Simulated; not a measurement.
Ta (bcc (W type)), relaxed with PBEsol (plane waves, PAW): a = b = c = 3.2814 Å, α = β = γ = 90.00°.

| Item | Value |
|---|---|
| B₀ by P(V) fit (GPa) | 210 |
| K_Hill (GPa) | 207 |
| G_Hill (GPa) | 67.9 |
| Θ_D (K) | 257 |

**Question.** The same phase is relaxed and computed with LDA in the same code. What are the cell and these values now?

**Answer.** a = 3.253 Å, b = 3.253 Å, c = 3.253 Å, α = 90.00°, β = 90.00°, γ = 90.00°.

- B₀ by P(V) fit (GPa): 219
- K_Hill (GPa): 218
- G_Hill (GPa): 67.6
- Θ_D (K): 255

All cells were relaxed under the symmetry of their starts (and spin orders); stability against distortions was not tested throughout. Named crystals with no word on spin ran without spin polarisation. Scalar-relativistic: spin–orbit coupling is off unless named, which matters more the heavier the elements.

Potentials: the earlier of the program's two PAW sets. The files were generated under PBE; for other functionals the program regenerates the frozen cores, and for LDA and PBEsol the local potential too.

The program is a plane-wave DFT code.
